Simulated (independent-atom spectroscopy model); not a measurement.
**NaSrPO₄: X-ray fluorescence**

Material: NaSrPO₄, density 3.564 g/cm³ (from a DFT-relaxed cell). Simulated primary fluorescence of a thick homogeneous sample (Sherman equation, xraylib cascade cross sections); no secondary enhancement or detector response. Only a fixed set of main lines is modelled (Kα, Kβ; from Sc Lℓ, Lη, Lα, Lβ1-4,6,15, Lγ1-3; from Gd Mα and Mβ, which are rough), and Siegbahn partners within 80 eV are merged at their weighted mean. Lines under 1 keV or 0.3 % are left out.

Conditions: 40 keV photons, incidence 30°, take-off 60° from the surface.

```csv
energy (keV),assignment,relative intensity,depth (μm)
14.142,"Sr Kα1,2",100.0,110
15.832,"Sr Kβ1,3",19.1,140
16.085,Sr Kβ2,2.5,140
```

The depth is the 1/e sampling depth of each line in this geometry.

No peak is listed for Na, P, O: its lines are not excited, lie outside the range or fall under the cut.
